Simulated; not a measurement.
According to LDA in a plane-wave PAW code, GaSe in the hexagonal phase (P6_3mc; Pearson symbol hP16) relaxes to a = 3.713 Å, c = 31.382 Å. Ga on 2b has 3 nearest neighbours from 2.44 Å (trigonal pyramidal); Ga on 2a has 3 nearest neighbours from 2.44 Å (trigonal pyramidal); Ga on 2b has 3 nearest neighbours from 2.44 Å (trigonal pyramidal); Ga on 2a has 3 nearest neighbours from 2.44 Å (trigonal pyramidal). Its formation energy from the elements is -0.55 eV/atom, with no fitted shifts.

The Kohn–Sham gap is 0.82 eV (direct). The valence maximum lies at Γ and the conduction minimum at Γ. The screened hybrid HSE06 puts the gap at 1.82 eV. Gap from LDA with spin–orbit coupling: 0.79 eV. Electrons at the band edge weigh 0.085, 0.11, 0.11 mₑ (principal values). The hole mass is 0.073, 1.4, 1.4 mₑ (principal values).

The first step of the workflow began from a Materials Project structure, measured or hypothetical; the Crystallography Open Database files this formula in space group No. 186, but the cells were not matched. It is not the phase usual at ambient conditions (space group No. 194). The LDA relaxation kept the symmetry of its start; its stability against distortions is not shown here. A crystal of weakly bound layers computed without a dispersion correction: the cell and the soft elastic constants depend strongly on that. The references are the lowest solids computed at this level, not always the standard phases. Scalar-relativistic: spin–orbit coupling is off unless named, which matters more the heavier the elements.

Potentials: the later of the program's two PAW sets.
